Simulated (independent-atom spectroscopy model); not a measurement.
## X-ray reflectivity of AlAs / Co / Si

Calculated: specular X-ray reflectivity by Parratt recursion with Névot-Croce roughness and Henke factors; no beam divergence or background; θ is the grazing angle of incidence, not 2θ. Photon energy 8047.8 eV; layers from the top.

```tsv
layer	density (g/cm³)	thickness (nm)	roughness of its top (nm)
AlAs	3.22	7.15	0.49
Co	7.84	17.7	0.54
Si	2.33	substrate	0.99
```

```
θ (°)  log₁₀ R
 0.09    -0.01
 0.13    -0.02
 0.17    -0.03
 0.21    -0.04
 0.25    -0.07
 0.29    -0.12
 0.33    -0.24
 0.37    -0.58
 0.41    -1.40
 0.45    -2.73
 0.49    -1.93
 0.53    -1.62
 0.57    -1.76
 0.61    -2.27
 0.65    -2.32
 0.69    -2.06
 0.73    -2.14
 0.77    -2.54
 0.81    -3.23
 0.85    -3.18
 0.89    -3.10
 0.93    -3.38
 0.97    -3.79
 1.01    -3.85
 1.05    -4.03
 1.09    -4.24
 1.13    -3.73
 1.17    -3.45
 1.21    -3.44
 1.25    -3.63
 1.29    -3.86
 1.33    -3.88
 1.37    -3.86
 1.41    -4.01
 1.45    -4.37
 1.49    -4.96
 1.53    -5.51
 1.57    -6.00
 1.61    -6.05
 1.65    -5.23
```

The reflectivity stays below one half from 0.37° on. Away from its ends the grid shows 5 minima deeper than 0.02 in log₁₀ R, and log₁₀ R is -5.2 at 1.65°.
